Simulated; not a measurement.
Ba2NaOsO6, in the lowest of the structures calculated here: Fm-3m (No. 225), cF40; a = b = c = 8.2212 Å, α = β = γ = 90.00°; Na 4b (0.500, 0.500, 0.500); Ba 8c (0.250, 0.250, 0.250); Os 4a (0.000, 0.000, 0.000); O 24e (0.000, 0.000, 0.228). The numbers are results of PBEsol (plane waves to 420 eV, PAW, scalar-relativistic), not measurements. Element references, the lowest calculated here: Ba (Im-3m), Na (P6₃/mmc, not the ambient form), Os (P6₃/mmc), O (C2/m, ferromagnetic, forced by one molecule a cell; α-O2 is antiferromagnetic); gases are represented by their molecular solids.

Total energies (eV/atom, σ → 0; comparable only within this code, potentials and settings):

```json
[
 {"phase": "Ba2NaOsO6 (Fm-3m)", "E (eV/atom)": "-2782.269"},
 {"phase": "Ba (Im-3m)", "E (eV/atom)": "-5862.610"},
 {"phase": "Na (P6₃/mmc)", "E (eV/atom)": "-1475.870"},
 {"phase": "Os (P6₃/mmc)", "E (eV/atom)": "-11251.061"},
 {"phase": "O (C2/m)", "E (eV/atom)": "-558.291"},
 {"phase": "BaO (Fm-3m)", "E (eV/atom)": "-3213.044"}
]
```

### Question
What is the formation energy of this Fm-3m form of Ba2NaOsO6 from the elements?

### Answer
E_f = -2782.269 − [2 × (-5862.610) + 1 × (-1475.870) + 1 × (-11251.061) + 6 × (-558.291)] / 10 = -2.08 eV/atom (-20.8 eV per formula unit).

Static energies, no anion corrections, no zero-point energy. Values are rounded to 0.01 eV/atom. Spin-orbit coupling is missing from these energies, which matters for elements this heavy. The compounds carry no spin polarisation. The relaxed primitive cell holds an odd number of electrons. A magnetic state may lie lower. No Hubbard U is applied.
